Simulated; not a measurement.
Here is the system:

VCu₃Se₄:
```
VCu3Se4
1.0
    5.58162     0.00000     0.00000
    0.00000     5.58162     0.00000
    0.00000     0.00000     5.58162
V Cu Se
1 3 4
Cartesian
  0.00000   0.00000   0.00000
  0.00000   2.79081   0.00000
  2.79081   0.00000   0.00000
  0.00000   0.00000   2.79081
  1.35514   1.35514   1.35514
  1.35514   4.22647   4.22647
  4.22647   4.22647   1.35514
  4.22647   1.35514   4.22647
```

This is the r²SCAN-relaxed structure.

Task: All from r²SCAN in a plane-wave PAW code, unless another level is named. Predict the Bader charges.

Result: V +1.36, Cu +0.39, Se -0.63 e.

Space group P-43m. The workflow started from a Materials Project entry (that database holds measured and hypothetical structures alike); the Crystallography Open Database copy checked does not list it. Whether it is the stable phase at ambient conditions was not checked. The r²SCAN relaxation kept the symmetry of its start; its stability against distortions is not shown here. The run is not spin-polarised.

Potentials: the later of the program's two PAW sets.
